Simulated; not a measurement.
Level of theory: DFT, PBE, scalar-relativistic, no spin polarisation; plane waves to 600 eV with PAW datasets, Γ-centred 8×8×8 mesh, 0.05 eV Gaussian smearing. The datasets are the program's generated set soft_2.

A crystal of composition XCd, relaxed at this level of theory, gives this pattern between 10° and 80°.

Cu Kα1 powder pattern (kinematic, no thermal factors).
| 2θ (°) | relative intensity |
| --- | --- |
| 20.04 | 5 |
| 20.32 | 10 |
| 28.69 | 100 |
| 28.89 | 49 |
| 35.42 | 6 |
| 40.72 | 10 |
| 41.32 | 19 |
| 45.92 | 3 |
| 46.33 | 3 |
| 46.47 | 3 |
| 50.70 | 21 |
| 51.08 | 41 |
| 59.41 | 13 |
| 59.87 | 6 |
| 63.47 | 2 |
| 63.80 | 1 |
| 66.86 | 9 |
| 67.71 | 9 |
| 67.82 | 9 |
| 71.52 | 2 |
| 74.94 | 7 |

Which lattice and cell does the pattern come from?

Tetragonal, space group P4/mmm (No. 123), a = 4.366 Å, b = 4.366 Å, c = 4.428 Å, α = 90.00°, β = 90.00°, γ = 90.00°. The line positions fix the lattice at most, not the space group, and lines under 1 % of the strongest aren't listed; this is the group of the computed cell.

A compound XCd has these computed properties.

```yaml
Band_gap: zero (metallic)
Density_of_states_at_the_Fermi_level: 0.67 states/(eV·atom)
Bader_charges: X 0.94; Cd -0.94 e
Formation_energy_from_the_elements_0_K_uncorrected: -0.25 eV/atom
Bulk_modulus_Birch–Murnaghan: 17.0 GPa
```

Sites: X on 1a, Cd on 1d.

Which element is X?
A. Ac
B. Fr
C. Th
D. Ra

D. X is Ra, so the compound is RaCd.

This is a trial structure made by placing the elements on a prototype's sites, so it needn't be the stable form.

These numbers lack spin–orbit coupling.

Wall times with 2 atoms in the input, where recorded: PBE fixed-volume relaxation (7 runs), 60 to 68 s each; PBE single point, 97 s. They ran on 2 threads (processor not recorded). Launch command: `dft run input.yaml --threads 2 --pin off --max-ram 2662MiB --backend cpu --events-out ev --progress --plain --runs-dir out`. Each time covers all that its run computed. The program was a development build.
